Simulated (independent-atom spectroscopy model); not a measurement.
X-ray reflectivity of In / GaN

Simulated: specular X-ray reflectivity by Parratt recursion with Névot-Croce roughness and Henke factors; no beam divergence or background; θ is the grazing angle of incidence, not 2θ. Photon energy 8047.8 eV; layers from the top.

```csv
layer,density (g/cm³),thickness (nm),roughness of its top (nm)
In,6.45,3.21,0.8
GaN,6.15,substrate,0.32
```

```
θ (°)  log₁₀ R
  0.1    -0.02
 0.15    -0.04
  0.2    -0.05
 0.25    -0.07
  0.3    -0.11
 0.35    -0.61
  0.4    -1.19
 0.45    -1.54
  0.5    -1.81
 0.55    -2.04
  0.6    -2.23
 0.65    -2.41
  0.7    -2.57
 0.75    -2.72
  0.8    -2.87
 0.85    -3.01
  0.9    -3.15
 0.95    -3.29
    1    -3.43
 1.05    -3.58
  1.1    -3.72
 1.15    -3.87
  1.2    -4.03
 1.25    -4.20
  1.3    -4.37
 1.35    -4.55
  1.4    -4.74
 1.45    -4.93
  1.5    -5.14
 1.55    -5.36
  1.6    -5.58
 1.65    -5.79
  1.7    -5.98
 1.75    -6.13
  1.8    -6.22
 1.85    -6.26
  1.9    -6.28
 1.95    -6.30
    2    -6.32
 2.05    -6.36
  2.1    -6.40
 2.15    -6.46
  2.2    -6.52
 2.25    -6.60
  2.3    -6.69
 2.35    -6.79
  2.4    -6.89
 2.45    -7.01
  2.5    -7.12
 2.55    -7.24
```

The reflectivity stays below one half from 0.35° on. Away from its ends the grid shows no minima deeper than 0.02 in log₁₀ R, and log₁₀ R is -7.2 at 2.55°.
